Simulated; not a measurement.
Input:

Input:
```yaml
crystal:
  lattice:
    - [3.2103125181, 0.0, 0.0]
    - [-1.605156259, 2.7802121948, 0.0]
    - [0.0, 0.0, 10.3168885114]
  atoms:
    - { symbol: Mg, position: [0.0, 0.0, 0.0] }
    - { symbol: Mg, position: [0.0, 0.0, 0.5] }
    - { symbol: Mg, position: [0.3333333333, 0.6666666667, 0.25] }
    - { symbol: Mg, position: [0.6666666667, 0.3333333333, 0.75] }
kpoints:
  mp_grid: { grid: [15, 15, 4] }
  band_path:
    path:
      - [[0.0, 0.0, 0.0], [0.5, 0.0, 0.0], [0.3333333333, 0.3333333333, 0.0], [0.0, 0.0, 0.0], [0.0, 0.0, 0.5], [0.5, 0.0, 0.5], [0.3333333333, 0.3333333333, 0.5], [0.0, 0.0, 0.5]]  # Γ-M-K-Γ-A-L-H-A
      - [[0.5, 0.0, 0.5], [0.5, 0.0, 0.0]]  # L-M
      - [[0.3333333333, 0.3333333333, 0.5], [0.3333333333, 0.3333333333, 0.0]]  # H-K
    npoints: 12
basis: { xc_grid: 2 }
hamiltonian:
  xc: pbe
  pseudopotentials: { kind: paw }
scf:
  n_extra_bands: 8
  convergence: { dr2_threshold: 0.0000000001 }
  occupations: { method: gaussian, width: 0.1 }
checkpoint: { write: metal.run }
output:
  forces: true
  stress: true
  eigenvalues: true
  cutoff_correction: 700 eV
  dos:
    e_range: [-15.0, 12.0]
    de: 0.05
    nscf_kmesh: { grid: [22, 22, 6] }
    projected: { site_lists: { cell: [Mg] } }
```

Output (shortened):

```
Pseudopotential: Mg, paw, valence charge 10
Functional definition: PBE
Crystal: 4 atoms, lattice volume = 92.082 Å³
Basis set: ecut = 420 eV, 1799 PW (Γ), exchange–correlation on 48×48×144 points (8 copies of the dense FFT grid, shifted against one another)
Bands: 28, of which v1, the nominal top of the filled ones, is band 20 counted from 1 (19 counted from 0)
Symmetry: 24 space group operations
Space group: P63/mmc (ITA 194), of the structure as read, at distance tolerance 4.5e-5 Å
k-points: 81 of 900
SCF iter   1: F=—  HF=-7695.189926 eV  |F-HF|=—  |Δ(HF+E_count)|=         —  Δρ=8.75e-4  dr2=8.64e-4  ethr=1.77e-3  ⟨swp⟩=7.3  Hψ=11163  notcnv=0  defer=22
preconditioner: auto → Kerker (q_TF=auto, 2.374 Å⁻¹)
SCF iter   2: F=—  HF=-7695.189330 eV  |F-HF|=—  |Δ(HF+E_count)|=   5.96e-4  Δρ=5.97e-4  dr2=4.19e-4  ethr=2.16e-6  ⟨swp⟩=1.4  Hψ=3373  notcnv=0  defer=30
SCF iter   3: F=—  HF=-7695.189358 eV  |F-HF|=—  |Δ(HF+E_count)|=   2.82e-5  Δρ=1.91e-4  dr2=2.31e-5  ethr=1.05e-6  ⟨swp⟩=2.1  Hψ=2727  notcnv=0  defer=30
SCF iter   4: F=—  HF=-7695.189359 eV  |F-HF|=—  |Δ(HF+E_count)|=   5.96e-7  Δρ=7.85e-5  dr2=3.25e-6  ethr=5.78e-8  ⟨swp⟩=2.0  Hψ=3256  notcnv=0  defer=30
SCF iter   5: F=—  HF=-7695.189359 eV  |F-HF|=—  |Δ(HF+E_count)|=   3.71e-9  Δρ=3.54e-5  dr2=4.02e-7  ethr=8.12e-9  ⟨swp⟩=2.0  Hψ=3700  notcnv=0  defer=30
SCF iter   6: F=—  HF=-7695.189358 eV  |F-HF|=—  |Δ(HF+E_count)|=   5.47e-7  Δρ=7.11e-6  dr2=2.09e-8  ethr=1.01e-9  ⟨swp⟩=2.0  Hψ=3363  notcnv=0  defer=30
SCF iter   7: F=—  HF=-7695.189358 eV  |F-HF|=—  |Δ(HF+E_count)|=   2.18e-8  Δρ=6.51e-7  dr2=3.95e-10  ethr=5.24e-11  ⟨swp⟩=2.0  Hψ=3463  notcnv=0  defer=30
SCF iter   8: F=-7695.189358 eV  HF=-7695.189358 eV  |F-HF|=5.46e-12  |Δ(HF+E_count)|=  1.16e-10  Δρ=1.02e-7  dr2=1.17e-11  ethr=1.00e-12  ⟨swp⟩=8.0  Hψ=8984  notcnv=0
SCF 1 converged in 8 iterations: F = -7695.189358 eV  dr2 = 1.17e-11
NSCF: frozen V_eff on 111 k-points
NSCF: frozen V_eff on 208 k-points
SCF converged after 8 iterations
Free energy (F): -7695.189358 eV
Harris-Foulkes:  -7695.189358 eV  (|F-HF|=5.46e-12)
Internal energy: -7695.178633 eV  (E = F + TS)
E sigma→0 (E₀):  -7695.183996 eV
Entropy (-TS):   -0.010725 eV (-2.681 meV/atom)
Estimated correction to a cutoff of 700 eV: -0.000908 eV
Fermi energy:    5.624181 eV
--- Per-component energies (eV) ---
  E_band       = -1430.778745
  E_kinetic    = 299.259940
  E_local      = -6486.184714  (includes V_loc(G=0)·N_el)
  E_nonlocal   = 382.827848
  E_hartree    = 2316.541742
  E_xc         = -113.598659
  E_vxc        = -146.542945  (∫ρ·V_xc dr)
  E_paw        = -1170.156546  (= ΣΔE_a)
  E_vpaw       = -113.222197  (= ΣTr[D̂ρ^β])
  E_aug_tail   = -0.000015  (compensation charges beyond the density's cutoff)
  E_ewald      = -2923.868229
  E_smearing   = -0.010725  (= −TS)
  E_closure    = 0.000000  (closes the sum)
  Σ components = -7695.189358   (vs F -7695.189358, Δ=0.00e0)
  [band-id]    e_kinetic+e_local+e_nonlocal+2·e_hartree+e_vxc+e_vpaw+e_augmentation_tail = -1430.778600   (vs E_band -1430.778745, Δ=1.45e-4)
--- Forces (eV/Å), atoms counted from 1 ---
  atom   1  Mg     0.00000000     0.00000000     0.00000000
  atom   2  Mg     0.00000000     0.00000000     0.00000000
  atom   3  Mg     0.00000000     0.00000000     0.00000000
  atom   4  Mg     0.00000000     0.00000000     0.00000000
  max |Σ_I F_I| component: 1.39e-17 eV/Å
--- Stress (GPa, compression-positive) ---
        0.005457       0.000000       0.000000
        0.000000       0.005457       0.000000
        0.000000       0.000000      -0.000762
  P = ⅓ Tr σ = 0.0034 GPa (0.034 kbar)
--- Band table (eV; the first three rows and the last of 81) ---
  k-point 0: bands = ["-70.3756", "-70.3752", "-70.3691", "-70.3688", "-37.1445", "-37.1312", "-37.1242", "-37.1178", "-37.1178", "-37.1169", "-37.1169", "-37.1107", "-37.1107", "-37.1107", "-37.1098", "-37.1098", "-1.2915", "0.1197", "0.1204", "4.0077", …
  k-point 1: bands = ["-70.3755", "-70.3753", "-70.3691", "-70.3688", "-37.1433", "-37.1349", "-37.1204", "-37.1177", "-37.1177", "-37.1170", "-37.1170", "-37.1120", "-37.1106", "-37.1106", "-37.1099", "-37.1099", "-1.2026", "-0.4946", "0.9038", "2.9542", …
  k-point 2: bands = ["-70.3754", "-70.3754", "-70.3690", "-70.3690", "-37.1399", "-37.1399", "-37.1174", "-37.1174", "-37.1174", "-37.1174", "-37.1155", "-37.1155", "-37.1102", "-37.1102", "-37.1102", "-37.1102", "-0.9363", "-0.9363", "1.8516", "1.8516", …
  k-point 80: bands = ["-70.3733", "-70.3733", "-70.3672", "-70.3672", "-37.1359", "-37.1359", "-37.1358", "-37.1358", "-37.1313", "-37.1313", "-37.1265", "-37.1265", "-37.1200", "-37.1200", "-37.1180", "-37.1180", "5.2216", "5.2216", "5.2887", "5.2887", …
```

Cost: around 26 core-seconds (rough) on shared cores.

Space group P6_3/mmc (dhcp (α-La type)). The workflow started from a Materials Project entry (that database holds measured and hypothetical structures alike). Its sites differ from those of the usual phase in this space group: another stacking or structure type. Symmetry was held in the PBE relaxation; its stability against distortions is not shown here.

Potentials: the later of the program's two PAW sets.

The program is a plane-wave DFT code.
